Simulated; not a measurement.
Formation energies at 0 K from plane-wave PAW LDA, against the elements in the same set-up, with no fitted corrections:

```
phase                               ΔH_f (eV/atom)
----------------------------------  --------------
Hf3N4, I-43d (Hf on 12a, N on 16c)          -1.908
HfN, anti-NiAs (N on Ni sites)              -2.045
Hf2N, anti-rutile                           -1.467
```

Is Hf2N, anti-rutile stable against these phases and the elements?

The lowest competing mixture is 0.67 HfN + 0.33 Hf (fractions of atoms) at -1.364 eV/atom, so it lies 103 meV/atom below it and is stable within this set. But rocksalt HfN, the phase that HfN normally takes, is not among these rows. It is the natural competitor of Hf2N, and could shrink this margin or undo it, so the result doesn't show that Hf2N is stable in the real Hf–N system.

Not the usual ambient phase: HfN, anti-NiAs; Hf3N4, I-43d (made at high pressure). Standing as an ambient phase not checked: Hf2N, anti-rutile. All cells were relaxed under the symmetry of their starts (and spin orders); stability against distortions was not tested throughout. Rows with no word on spin ran without spin polarisation. Scalar-relativistic: spin–orbit coupling is off unless named, which matters more the heavier the elements.

Potentials: the later of the program's two PAW sets.

Formation energies count from the lowest solids of the elements computed at the same level, not from gases.
